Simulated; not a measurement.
Task: ZnS in space group R3m (No. 160; Pearson symbol hR6) is relaxed with the unnamed program at the PBEsol level (PAW). What lattice parameters of the conventional cell result?

Result: a = 3.784 Å, c = 27.900 Å.

Task: Give the free coordinates with the occupied sites.

Result: In one choice of origin and axes:

| atom | site | symmetry | x | y | z |
|---|---|---|---|---|---|
| Zn | 3a | 3m | 0.0000 | 0.0000 | 0.0000 |
| Zn | 3a | 3m | 0.0000 | 0.0000 | 0.7777 |
| Zn | 3a | 3m | 0.0000 | 0.0000 | 0.5554 |
| S | 3a | 3m | 0.0000 | 0.0000 | 0.9167 |
| S | 3a | 3m | 0.0000 | 0.0000 | 0.4722 |
| S | 3a | 3m | 0.0000 | 0.0000 | 0.6946 |

Task: Is it a metal or does it have a gap at this level?

Result: A gap of 2.13 eV, direct.

The first step of the workflow began from a Materials Project structure, measured or hypothetical; the Crystallography Open Database files this formula in space group No. 160, but the cells were not matched. It is not the phase usual at ambient conditions (space group No. 186, 216). The cell was relaxed with PBEsol under the symmetry of its start; whether a distortion lowers the energy is not shown.

Potentials: the later of the program's two PAW sets.
